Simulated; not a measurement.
Crystals of one structure type (anti-fluorite) and one family of elements, relaxed and computed with DFT-HSE06 with PAW potentials.

```tsv
crystal	V (Å³/atom)	gap (eV)
Li2O	7.94	6.66
Li2S	15.21	4.33
Li2Se	17.72	?
K2O	21.80	3.09
Na2S	23.13	3.51
```

### Question
Fit a straight line to E_g against V and predict the withheld value.

### Answer
Least squares on the 4 shown rows: E_g = -0.220 × V + (8.142), with a scatter of 0.37. For Li2Se this gives 4.24. The run itself gave 3.81, which is below the line by slightly more than the scatter.

All cells were relaxed under the symmetry of their starts (and spin orders); stability against distortions was not tested throughout. Spin–orbit coupling is left out wherever it is not named.

Potentials: the later of the program's two PAW sets.
